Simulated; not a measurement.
SiNF:
```
SiNF
1.0
    2.88723     0.00000     0.00000
   -1.44361     2.50041     0.00000
    0.00000     0.00000     4.57100
Si N F
1 1 1
Direct
  0.00000   0.00000   0.36527
  0.66667   0.33333   0.27133
  0.00000   0.00000   0.71506
```

x, y and z are the axes in which the lattice vectors are written.

Question: Give the high-frequency dielectric tensor and the Born effective charge tensors of the independent atoms from DFPT, the unnamed program at the LDA level (PAW).

Answer: 
ε∞:
```
3.32  0.00  0.00
0.00  3.32  0.00
0.00  0.00  2.49
```
Z* of atom 1 (Si), rows: field, columns: displacement, in e:
```
3.51  0.00  0.00
0.00  3.51  0.00
0.00  0.00  2.29
```
Z* of atom 2 (N), rows: field, columns: displacement, in e:
```
-2.72   0.00   0.00
 0.00  -2.72   0.00
 0.00   0.00  -0.97
```
Z* of atom 3 (F), rows: field, columns: displacement, in e:
```
-0.79   0.00   0.00
 0.00  -0.79   0.00
 0.00   0.00  -1.32
```

Space group P3m1. The start of the workflow was typed in or built on a structure type; neither database checked (COD, Materials Project) lists it. Its standing as an ambient phase is unchecked. The LDA relaxation kept the symmetry of its start; its stability against distortions is not shown here. The volume moved by -28 % from the start of the relaxation. A crystal of weakly bound layers computed without a dispersion correction: the cell and the soft elastic constants depend strongly on that.

Potentials: the earlier of the program's two PAW sets. The files were generated under PBE; for other functionals the program regenerates the frozen cores, and for LDA and PBEsol the local potential too.
